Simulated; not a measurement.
**Question.** Ga in space group Cmcm (No. 63; Ga on 8g) is relaxed with PBEsol (plane waves, PAW). What lattice parameters of the conventional cell result?

**Answer.** a = 7.654 Å, b = 4.570 Å, c = 4.545 Å.

**Question.** Give the free coordinates with the occupied sites.

**Answer.** In one choice of origin and axes:

```csv
atom,site,symmetry,x,y,z
Ga,8g,..m,0.1621,0.1725,0.2500
```

The workflow started from a Materials Project entry (that database holds measured and hypothetical structures alike); the Crystallography Open Database files this formula in space group No. 63, but the cells were not matched. It is not the phase usual at ambient conditions (space group No. 64). The cell was relaxed with PBEsol under the symmetry of its start; whether a distortion lowers the energy is not shown. Axis ratios of metals converge slowly with the k-mesh, so a and c are less sure than the volume.

Potentials: the earlier of the program's two PAW sets. The files were generated under PBE; for other functionals the program regenerates the frozen cores, and for LDA and PBEsol the local potential too.
